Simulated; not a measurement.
Input file for the program:

Input:
```yaml
crystal:
  lattice:
    - [5.6659283386, 0.0, 0.0]
    - [0.0, 11.1610949796, 0.0]
    - [0.0, 0.0, 4.2396008827]
  atoms:
    - { symbol: In, position: [0.322241783, 0.8572940836, 0.5] }
    - { symbol: In, position: [0.677758217, 0.1427059164, 0.5] }
    - { symbol: In, position: [0.822241783, 0.6427059164, 0.5] }
    - { symbol: In, position: [0.177758217, 0.3572940836, 0.5] }
    - { symbol: In, position: [0.5, 0.5, 0.0] }
    - { symbol: In, position: [0.0, 0.0, 0.0] }
    - { symbol: Pd, position: [0.6984879951, 0.390521411, 0.5] }
    - { symbol: Pd, position: [0.3015120049, 0.609478589, 0.5] }
    - { symbol: Pd, position: [0.1984879951, 0.109478589, 0.5] }
    - { symbol: Pd, position: [0.8015120049, 0.890521411, 0.5] }
    - { symbol: Pd, position: [0.068410861, 0.7561068185, 0.0] }
    - { symbol: Pd, position: [0.931589139, 0.2438931815, 0.0] }
    - { symbol: Pd, position: [0.568410861, 0.7438931815, 0.0] }
    - { symbol: Pd, position: [0.431589139, 0.2561068185, 0.0] }
    - { symbol: Pd, position: [0.5, 0.0, 0.0] }
    - { symbol: Pd, position: [0.0, 0.5, 0.0] }
kpoints:
  mp_grid: { grid: [7, 4, 10] }
  band_path:
    path:
      - [[0.0, 0.0, 0.0], [0.5, 0.0, 0.0], [0.5, 0.5, 0.0], [0.0, 0.5, 0.0], [0.0, 0.0, 0.0], [0.0, 0.0, 0.5], [0.5, 0.0, 0.5], [0.5, 0.5, 0.5], [0.0, 0.5, 0.5], [0.0, 0.0, 0.5]]  # Γ-X-S-Y-Γ-Z-U-R-T-Z
      - [[0.5, 0.0, 0.0], [0.5, 0.0, 0.5]]  # X-U
      - [[0.0, 0.5, 0.0], [0.0, 0.5, 0.5]]  # Y-T
      - [[0.5, 0.5, 0.0], [0.5, 0.5, 0.5]]  # S-R
    npoints: 5
hamiltonian:
  xc: r2scan
  pseudopotentials: { paw: { folder: ./paw }, kind: paw }
scf:
  n_extra_bands: 32
  convergence: { dr2_threshold: 0.0000000001 }
  occupations: { method: gaussian, width: 0.1 }
checkpoint: { write: metal.run }
output:
  forces: true
  stress: true
  eigenvalues: true
  cutoff_correction: 700 eV
  dos:
    e_range: [-15.0, 12.0]
    de: 0.05
    nscf_kmesh: { grid: [11, 6, 15] }
    projected: { site_lists: { cell: [In, Pd] } }
```

Output (shortened):

```
Pseudopotential: In, paw, valence charge 13
Pseudopotential: Pd, paw, valence charge 18
Functional definition: r2SCAN
Crystal: 16 atoms, lattice volume = 268.104 Å³
Basis set: ecut = 500 eV, 6815 PW (Γ), exchange–correlation on 180×360×128 points (64 copies of the dense FFT grid, shifted against one another)
Bands: 161, of which v1, the nominal top of the filled ones, is band 129 counted from 1 (128 counted from 0)
Symmetry: 8 space group operations
Space group: Pbam (ITA 55), of the structure as read, at distance tolerance 6.4e-5 Å
k-points: 72 of 280
SCF iter   1: F=—  HF=-103558.455461 eV  |F-HF|=—  |Δ(HF+E_count)|=         —  Δρ=1.69e-1  dr2=1.06e2  dr2_τ=2.40e0  ethr=3.10e-3  ⟨swp⟩=5.1  Hψ=41359  notcnv=0  defer=520
preconditioner: auto → Kerker (q_TF=auto, 2.711 Å⁻¹)
SCF iter   2: F=—  HF=-103536.845530 eV  |F-HF|=—  |Δ(HF+E_count)|=    2.16e1  Δρ=3.57e-2  dr2=3.14e0  dr2_τ=1.63e0  ethr=3.10e-3  ⟨swp⟩=3.0  Hψ=23806  notcnv=0  defer=1679
SCF iter   3: F=—  HF=-103538.129934 eV  |F-HF|=—  |Δ(HF+E_count)|=    1.28e0  Δρ=1.96e-2  dr2=1.17e0  dr2_τ=2.89e-2  ethr=1.22e-3  ⟨swp⟩=2.0  Hψ=13861  notcnv=0  defer=1754
SCF iter   4: F=—  HF=-103538.256939 eV  |F-HF|=—  |Δ(HF+E_count)|=   1.27e-1  Δρ=6.70e-3  dr2=1.11e-1  dr2_τ=1.14e-2  ethr=4.53e-4  ⟨swp⟩=2.2  Hψ=14653  notcnv=0  defer=1754
SCF iter   5: F=—  HF=-103538.255535 eV  |F-HF|=—  |Δ(HF+E_count)|=   1.40e-3  Δρ=2.68e-3  dr2=2.35e-2  dr2_τ=1.89e-3  ethr=4.29e-5  ⟨swp⟩=2.1  Hψ=18433  notcnv=0  defer=1748
SCF iter   6: F=—  HF=-103538.260362 eV  |F-HF|=—  |Δ(HF+E_count)|=   4.83e-3  Δρ=1.25e-3  dr2=6.13e-3  dr2_τ=2.13e-4  ethr=9.10e-6  ⟨swp⟩=2.0  Hψ=14113  notcnv=0  defer=1748
SCF iter   7: F=—  HF=-103538.260114 eV  |F-HF|=—  |Δ(HF+E_count)|=   2.48e-4  Δρ=3.13e-4  dr2=5.37e-4  dr2_τ=1.50e-5  ethr=2.38e-6  ⟨swp⟩=2.0  Hψ=14101  notcnv=0  defer=1748
SCF iter   8: F=—  HF=-103538.260211 eV  |F-HF|=—  |Δ(HF+E_count)|=   9.73e-5  Δρ=2.45e-4  dr2=1.95e-4  dr2_τ=1.23e-5  ethr=2.08e-7  ⟨swp⟩=2.0  Hψ=17577  notcnv=0  defer=1748
SCF iter  15: F=-103538.260457 eV  HF=-103538.260457 eV  |F-HF|=1.46e-11  |Δ(HF+E_count)|=  5.82e-11  Δρ=1.23e-7  dr2=4.98e-11  dr2_τ=3.61e-12  ethr=1.00e-12  ⟨swp⟩=11.4  Hψ=60168  notcnv=0
SCF 1 converged in 15 iterations: F = -103538.260457 eV  dr2 = 4.98e-11
NSCF: frozen V_eff on 64 k-points
NSCF: frozen V_eff on 192 k-points
SCF converged after 15 iterations
Free energy (F): -103538.260457 eV
Harris-Foulkes:  -103538.260457 eV  (|F-HF|=1.46e-11)
Internal energy: -103538.228606 eV  (E = F + TS)
E sigma→0 (E₀):  -103538.244532 eV
Entropy (-TS):   -0.031851 eV (-1.991 meV/atom)
Estimated correction to a cutoff of 700 eV: -0.051738 eV
Fermi energy:    17.315402 eV
--- Per-component energies (eV) ---
  E_band       = -1691.983696
  E_kinetic    = 5837.351030
  E_local      = -25378.567387  (includes V_loc(G=0)·N_el)
  E_nonlocal   = 5681.768759
  E_hartree    = 10344.930533
  E_xc         = -2096.956974
  E_vxc        = -2476.263737  (∫ρ·V_xc dr)
  E_paw        = -63753.343081  (= ΣΔE_a)
  E_vpaw       = -6229.764144  (= ΣTr[D̂ρ^β])
  E_aug_tail   = 0.001007  (compensation charges beyond the density's cutoff)
  E_vtau       = 183.629984  (kinetic-family band-sum trace: ∫τ·v_τ [+ j·A + Jᵃ·Aᵃ] dr)
  E_ewald      = -34174.684958
  E_core_change = 1.272465  (= ΣΔE_core)
  E_smearing   = -0.031851  (= −TS)
  E_closure    =  0.000000  (closes the sum)
  Σ components = -103538.260457   (vs F -103538.260457, Δ=0.00e0)
  [band-id]    e_kinetic+e_local+e_nonlocal+2·e_hartree+e_vxc+e_vpaw+e_augmentation_tail+e_vtau = -1691.983423   (vs E_band -1691.983696, Δ=2.73e-4)
--- Forces (eV/Å), atoms counted from 1 ---
  atom   1  In    -0.00002609     0.00005504     0.00000000
  atom   2  In     0.00002609    -0.00005504     0.00000000
  atom   3  In    -0.00002609    -0.00005504     0.00000000
  atom   4  In     0.00002609     0.00005504     0.00000000
  atom   5  In     0.00000000     0.00000000     0.00000000
  atom   6  In     0.00000000     0.00000000     0.00000000
  atom   7  Pd     0.00002169    -0.00020468     0.00000000
  atom   8  Pd    -0.00002169     0.00020468     0.00000000
  atom   9  Pd     0.00002169     0.00020468     0.00000000
  atom  10  Pd    -0.00002169    -0.00020468     0.00000000
  atom  11  Pd     0.00001303     0.00004556     0.00000000
  atom  12  Pd    -0.00001303    -0.00004556     0.00000000
  atom  13  Pd     0.00001303    -0.00004556     0.00000000
  atom  14  Pd    -0.00001303     0.00004556     0.00000000
  atom  15  Pd     0.00000000     0.00000000     0.00000000
  atom  16  Pd     0.00000000     0.00000000     0.00000000
  max |Σ_I F_I| component: 3.47e-18 eV/Å
--- Stress (GPa, compression-positive) ---
       -0.000816       0.000000       0.000000
        0.000000      -0.000812       0.000000
        0.000000       0.000000       0.002512
  P = ⅓ Tr σ = 0.0003 GPa (0.003 kbar)
--- Band table (eV; the first three rows and the last of 72) ---
  k-point 0: bands = ["-69.6187", "-69.6185", "-69.6179", "-69.6177", "-69.4512", "-69.4512", "-69.4003", "-69.4000", "-69.3872", "-69.3870", "-34.5931", "-34.5926", "-34.5789", "-34.5785", "-34.5476", "-34.5469", "-34.5422", "-34.5415", "-34.5356", …
  k-point 1: bands = ["-69.6187", "-69.6185", "-69.6178", "-69.6177", "-69.4512", "-69.4512", "-69.4003", "-69.4001", "-69.3872", "-69.3870", "-34.5931", "-34.5929", "-34.5789", "-34.5788", "-34.5478", "-34.5467", "-34.5441", "-34.5427", "-34.5340", …
  k-point 2: bands = ["-69.6186", "-69.6184", "-69.6178", "-69.6177", "-69.4513", "-69.4512", "-69.4003", "-69.4001", "-69.3872", "-69.3870", "-34.5934", "-34.5931", "-34.5795", "-34.5790", "-34.5479", "-34.5477", "-34.5460", "-34.5457", "-34.5298", …
  k-point 71: bands = ["-69.6183", "-69.6183", "-69.6177", "-69.6177", "-69.4513", "-69.4513", "-69.3952", "-69.3952", "-69.3922", "-69.3922", "-34.5940", "-34.5940", "-34.5804", "-34.5804", "-34.5538", "-34.5538", "-34.5427", "-34.5427", "-34.5317", …
```

Cost: around 30 core-minutes (rough) on shared cores.

The first step of the workflow began from a Materials Project structure, measured or hypothetical; the Crystallography Open Database files this formula in space group No. 55, but the cells were not matched. Its standing as an ambient phase is unchecked. Symmetry was held in the r²SCAN relaxation; whether a distortion lowers the energy is not shown. No spin polarisation was allowed. Scalar-relativistic: spin–orbit coupling is off unless named, which matters more the heavier the elements.

Potentials: the earlier of the program's two PAW sets. The files were generated under PBE; for other functionals the program regenerates the frozen cores, and for LDA and PBEsol the local potential too.

The program is a plane-wave DFT code.
